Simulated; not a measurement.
Input file for the program:

Input:
```yaml
crystal:
  lattice:
    - [1.9946349012, -5.1675536278, 0.0]
    - [1.9946349012, 5.1675536278, 0.0]
    - [0.0, 0.0, 5.704072124]
  atoms:
    - { symbol: Y, position: [0.3054239484, 0.6945760516, 0.75] }
    - { symbol: Y, position: [0.6945760516, 0.3054239484, 0.25] }
    - { symbol: Al, position: [0.0, 0.0, 0.0] }
    - { symbol: Al, position: [0.0, 0.0, 0.5] }
    - { symbol: Si, position: [0.401244721, 0.598755279, 0.25] }
    - { symbol: Si, position: [0.598755279, 0.401244721, 0.75] }
kpoints:
  mp_grid: { grid: [11, 11, 7] }
  band_path:
    path:
      - [[0.0, 0.0, 0.0], [-0.5, 0.5, 0.0], [-0.2872474762, 0.7127525238, 0.0]]  # Γ-Y-C_0
      - [[0.2872474762, 0.2872474762, 0.0], [0.0, 0.0, 0.0], [0.0, 0.0, 0.5], [0.2872474762, 0.2872474762, 0.5]]  # Σ_0-Γ-Z-A_0
      - [[-0.2872474762, 0.7127525238, 0.5], [-0.5, 0.5, 0.5], [-0.5, 0.5, 0.0]]  # E_0-T-Y
      - [[0.0, 0.0, 0.0], [0.0, 0.5, 0.0], [0.0, 0.5, 0.5], [0.0, 0.0, 0.5], [-0.5, 0.5, 0.5]]  # Γ-S-R-Z-T
    npoints: 10
hamiltonian:
  xc: r2scan
  pseudopotentials: { kind: paw }
scf:
  n_extra_bands: 12
  convergence: { dr2_threshold: 0.0000000001 }
  occupations: { method: gaussian, width: 0.05 }
checkpoint: { write: metal.run }
output:
  forces: true
  stress: true
  eigenvalues: true
  cutoff_correction: 700 eV
  dos:
    e_range: [-15.0, 12.0]
    de: 0.05
    nscf_kmesh: { grid: [17, 17, 11] }
    projected: { site_lists: { cell: [Al, Si, Y] } }
```

Output (shortened):

```
Pseudopotential: Y, paw, valence charge 11
Pseudopotential: Al, paw, valence charge 3
Pseudopotential: Si, paw, valence charge 4
Functional definition: r2SCAN
Crystal: 6 atoms, lattice volume = 117.588 Å³
Basis set: ecut = 500 eV, 3001 PW (Γ), exchange–correlation on 180×180×180 points (64 copies of the dense FFT grid, shifted against one another)
Bands: 30, of which v1, the nominal top of the filled ones, is band 18 counted from 1 (17 counted from 0)
Symmetry: 8 space group operations
Space group: Cmcm (ITA 63), of the structure as read, at distance tolerance 4.9e-5 Å
k-points: 144 of 847
SCF iter   1: F=—  HF=-10082.341618 eV  |F-HF|=—  |Δ(HF+E_count)|=         —  Δρ=4.84e-3  dr2=3.02e-2  dr2_τ=2.84e-2  ethr=1.77e-3  ⟨swp⟩=5.7  Hψ=21202  notcnv=0  defer=152
preconditioner: auto → Kerker (q_TF=auto, 2.240 Å⁻¹)
SCF iter   2: F=—  HF=-10082.465821 eV  |F-HF|=—  |Δ(HF+E_count)|=   1.24e-1  Δρ=3.50e-3  dr2=2.04e-2  dr2_τ=1.30e-4  ethr=8.38e-5  ⟨swp⟩=2.0  Hψ=8646  notcnv=0  defer=856
SCF iter   3: F=—  HF=-10082.465179 eV  |F-HF|=—  |Δ(HF+E_count)|=   6.41e-4  Δρ=5.16e-4  dr2=6.08e-4  dr2_τ=2.39e-4  ethr=5.68e-5  ⟨swp⟩=2.8  Hψ=6462  notcnv=0  defer=856
SCF iter   4: F=—  HF=-10082.465578 eV  |F-HF|=—  |Δ(HF+E_count)|=   3.99e-4  Δρ=2.46e-4  dr2=9.78e-5  dr2_τ=1.48e-6  ethr=1.69e-6  ⟨swp⟩=2.0  Hψ=4798  notcnv=0  defer=856
SCF iter   5: F=—  HF=-10082.465606 eV  |F-HF|=—  |Δ(HF+E_count)|=   2.85e-5  Δρ=4.14e-5  dr2=2.63e-6  dr2_τ=1.82e-7  ethr=2.72e-7  ⟨swp⟩=2.0  Hψ=4895  notcnv=0  defer=856
SCF iter   6: F=—  HF=-10082.465564 eV  |F-HF|=—  |Δ(HF+E_count)|=   4.23e-5  Δρ=1.56e-5  dr2=4.51e-7  dr2_τ=1.48e-8  ethr=7.30e-9  ⟨swp⟩=2.5  Hψ=5632  notcnv=0  defer=856
SCF iter   7: F=—  HF=-10082.465564 eV  |F-HF|=—  |Δ(HF+E_count)|=   2.97e-7  Δρ=2.91e-6  dr2=1.28e-8  dr2_τ=2.17e-10  ethr=1.25e-9  ⟨swp⟩=2.3  Hψ=5447  notcnv=0  defer=856
SCF iter   8: F=—  HF=-10082.465564 eV  |F-HF|=—  |Δ(HF+E_count)|=   6.62e-9  Δρ=9.24e-7  dr2=2.28e-9  dr2_τ=7.76e-11  ethr=3.56e-11  ⟨swp⟩=2.0  Hψ=5763  notcnv=0  defer=856
SCF iter   9: F=-10082.465564 eV  HF=-10082.465564 eV  |F-HF|=2.55e-11  |Δ(HF+E_count)|=  5.46e-11  Δρ=1.92e-7  dr2=9.29e-11  dr2_τ=1.81e-12  ethr=1.00e-12  ⟨swp⟩=9.4  Hψ=22556  notcnv=0
SCF 1 converged in 9 iterations: F = -10082.465564 eV  dr2 = 9.29e-11
NSCF: frozen V_eff on 114 k-points
NSCF: frozen V_eff on 486 k-points
SCF converged after 9 iterations
Free energy (F): -10082.465564 eV
Harris-Foulkes:  -10082.465564 eV  (|F-HF|=2.55e-11)
Internal energy: -10082.463958 eV  (E = F + TS)
E sigma→0 (E₀):  -10082.464761 eV
Entropy (-TS):   -0.001606 eV (-0.268 meV/atom)
Estimated correction to a cutoff of 700 eV: -0.004653 eV
Fermi energy:    10.032637 eV
--- Per-component energies (eV) ---
  E_band       = -176.326500
  E_kinetic    = 741.075487
  E_local      = -1270.187613  (includes V_loc(G=0)·N_el)
  E_nonlocal   = 167.883709
  E_hartree    = 437.719169
  E_xc         = -515.726410
  E_vxc        = -610.178518  (∫ρ·V_xc dr)
  E_paw        = -7668.446328  (= ΣΔE_a)
  E_vpaw       = -110.793784  (= ΣTr[D̂ρ^β])
  E_aug_tail   = 0.000014  (compensation charges beyond the density's cutoff)
  E_vtau       = 30.435717  (kinetic-family band-sum trace: ∫τ·v_τ [+ j·A + Jᵃ·Aᵃ] dr)
  E_ewald      = -1974.200995
  E_core_change = -0.580989  (= ΣΔE_core)
  E_smearing   = -0.001606  (= −TS)
  E_closure    = 0.000000  (closes the sum)
  Σ components = -10082.465564   (vs F -10082.465564, Δ=0.00e0)
  [band-id]    e_kinetic+e_local+e_nonlocal+2·e_hartree+e_vxc+e_vpaw+e_augmentation_tail+e_vtau = -176.326651   (vs E_band -176.326500, Δ=-1.51e-4)
--- Forces (eV/Å), atoms counted from 1 ---
  atom   1  Y      0.00000000     0.00027518     0.00000000
  atom   2  Y      0.00000000    -0.00027518     0.00000000
  atom   3  Al     0.00000000     0.00000000     0.00000000
  atom   4  Al     0.00000000     0.00000000     0.00000000
  atom   5  Si     0.00000000     0.00018190     0.00000000
  atom   6  Si     0.00000000    -0.00018190     0.00000000
  max |Σ_I F_I| component: 0.0 eV/Å
--- Stress (GPa, compression-positive) ---
        0.005962       0.000000       0.000000
        0.000000      -0.001277       0.000000
        0.000000       0.000000       0.000620
  P = ⅓ Tr σ = 0.0018 GPa (0.018 kbar)
--- Band table (eV; the first three rows and the last of 144) ---
  k-point 0: bands = ["-33.7951", "-33.7578", "-13.3421", "-13.2311", "-13.2282", "-13.1462", "-13.0318", "-13.0293", "-1.1278", "1.6055", "4.5837", "6.4207", "7.0934", "7.3066", "8.0751", "8.1008", "8.8068", "9.2471", "11.0114", "11.3872", "11.9880", …
  k-point 1: bands = ["-33.7933", "-33.7597", "-13.3375", "-13.2335", "-13.2213", "-13.1405", "-13.0432", "-13.0352", "-1.0312", "1.3777", "4.7639", "6.5194", "7.1476", "7.4980", "7.6769", "8.0795", "9.0029", "9.1415", "10.9103", "11.5026", "12.1093", …
  k-point 2: bands = ["-33.7881", "-33.7648", "-13.3232", "-13.2492", "-13.1948", "-13.1244", "-13.0738", "-13.0515", "-0.7504", "0.8508", "5.1901", "6.7706", "7.0537", "7.3141", "7.8836", "8.1261", "8.5031", "9.4603", "10.8428", "11.4810", "11.8378", …
  k-point 143: bands = ["-33.7803", "-33.7722", "-13.3256", "-13.2962", "-13.1498", "-13.1039", "-13.1024", "-13.0757", "0.2276", "0.6846", "4.1163", "4.6673", "7.9699", "8.1489", "8.1856", "8.5085", "9.4104", "9.7831", "11.2115", "11.3251", "11.3513", …
```

Cost: about 3 core-minutes (a rough figure) on shared cores.

The first step of the workflow began from a Materials Project structure, measured or hypothetical; the Crystallography Open Database files this formula in space group No. 63, but the cells were not matched. Its standing as an ambient phase is unchecked. The cell was relaxed with r²SCAN under the symmetry of its start; whether a distortion lowers the energy is not shown. The run is not spin-polarised. Scalar-relativistic: spin–orbit coupling is off unless named, which matters more the heavier the elements.

Potentials: the later of the program's two PAW sets.

The program is a plane-wave DFT code.
